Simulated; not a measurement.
ZnS (4H polytype, P6_3mc) at seven volumes, HSE06 (plane waves, PAW), shape and atoms relaxed at each. One row is withheld.

```
V (Å³/atom)  P (GPa)  gap on the k-mesh (eV)
-----------  -------  ----------------------
18.174          8.64                    3.77
18.773          5.29                    3.62
19.373          2.43                    3.46
19.972          0.00                    3.32
20.571         -2.08                    3.17
21.170             ?                       ?
21.769         -5.37                    2.91
```

Task: Fit the shown pressures and predict the withheld one.

Result: P = (3/2)B₀(x^(7/2) − x^(5/2))[1 + (3/4)(B′ − 4)(x − 1)] with x = (V₀/V)^(2/3). Least squares on the six rows gives V₀ = 19.972 Å³/atom, B₀ = 74.9 GPa, B′ = 4.27. At V = 21.170, x = 0.9619 and P = -3.85 GPa. The run itself gave -3.85 GPa.

Task: Do the same for the gap.

Result: A parabola in y = ln(V/V₀) gives E_g = 3.32 + (-4.8)y + (1)y² eV; at y = 0.0583 that is 3.04 eV. The run gave 3.04 eV.

Symmetry was held in the HSE06 relaxation.

Potentials: the later of the program's two PAW sets.
